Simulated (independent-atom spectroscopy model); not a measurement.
Calculated: angle-resolved photoelectron peak ratio of a uniform film on a substrate, with effective attenuation lengths from TPP-2M inelastic mean free paths (nominal band gaps) corrected for elastic scattering by the single-scattering albedo, Dirac-Hartree-Slater cross sections, magic-angle geometry in the dipole approximation. Angles are from the surface normal. Film BN (2.05 g/cm³) on GaAs (5.32 g/cm³), photon energy 1253.6 eV, peaks N 1s (film) and As 3p3/2 (substrate).

Attenuation lengths: 2.34 nm for the film peak in the film, 2.92 nm for the substrate peak in the film and 1.98 nm in the substrate.

**Question.** The model is R = R∞·[1 − exp(−d/(L_f cos θ))]/exp(−d/(L_s cos θ)), with L_f and L_s the lengths of the film and substrate peaks in the film, and R∞ = 1.957 the ratio of the two bulk signals. How thick is the film?

```csv
emission angle (°),film/substrate ratio
0,1.43
10,1.45
20,1.54
30,1.70
40,1.99
45,2.20
50,2.50
55,2.93
```

**Answer.** d = 1.4 nm. At normal emission 1 − exp(−d/L_f) = 0.451 and exp(−d/L_s) = 0.619, which gives R ≈ 1.43.
